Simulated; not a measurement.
CdTe:
```
CdTe
1.0
    0.00000     2.99881     2.99881
    2.99881     0.00000     2.99881
    2.99881     2.99881     0.00000
Cd Te
1 1
Cartesian
  0.00000   0.00000   0.00000
  2.99881   2.99881   2.99881
```

Relaxed with PBEsol.

Task: Decompose the optical modes at the zone centre into irreducible representations, and say which are infrared and Raman allowed.

Result: Point group m-3m: Γ_opt = T1u. Infrared: T1u. Raman: none.

Task: Assign frequencies (DFPT, PBEsol in a plane-wave PAW code).

Result: T1u 86 cm⁻¹.

Space group Fm-3m (rock salt). This is a known high-pressure phase of the composition, computed here at zero pressure and temperature. The PBEsol relaxation kept the symmetry of its start; its stability against distortions is not shown here. As this level gives no gap, phonon frequencies hold no LO–TO term and depend on the k-mesh and smearing (Fermi–Dirac, 0.1 eV here). Spin–orbit coupling is left out wherever it is not named.

Potentials: the earlier of the program's two PAW sets. The files were generated under PBE; for other functionals the program regenerates the frozen cores, and for LDA and PBEsol the local potential too.
